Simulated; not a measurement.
A starting guess for Ge2Mo:

```xyz
6
Lattice="0.0000 4.2073 4.3515 2.4428 0.0000 4.3515 2.4428 4.2073 0.0000" Properties=species:S:1:pos:R:3 pbc="T T T"
Ge     2.4428     5.5830     4.3515
Ge     2.4428     2.8315     4.3515
Ge     3.6642     4.9351     6.5272
Ge     3.6642     7.6867     6.5272
Mo     0.0000     0.0000     0.0000
Mo     1.2214     2.1036     2.1757
```

Task: What pressure and largest force component does plane-wave PAW PBE find here?

Result: 6.9 GPa and 0.16 eV/Å.

Task: Cell and atoms are relaxed under the start's symmetry. What changes?

Result: The volume grows by 4.2 % and the energy changes by -21 meV/atom; space group Fddd. Structure at the end of this first relaxation, on a coarse k-mesh:
```xyz
6
Lattice="0.0000 4.3468 4.4321 2.4184 0.0000 4.4321 2.4184 4.3468 0.0000" Properties=species:S:1:pos:R:3 pbc="T T T"
Ge     2.4184     5.7667     4.4321
Ge     2.4184     2.9269     4.4321
Ge     3.6277     5.1003     6.6481
Ge     3.6277     7.9401     6.6481
Mo     0.0000     0.0000     0.0000
Mo     1.2092     2.1734     2.2160
```

The cell is a constructed one: a structure type filled with these elements; neither database checked (COD, Materials Project) lists it. COD files the formula under space group No. 62. Whether it is the stable phase at ambient conditions was not checked. The PBE relaxation kept the symmetry of its start; whether a distortion lowers the energy is not shown. The run is not spin-polarised.

Potentials: the later of the program's two PAW sets.
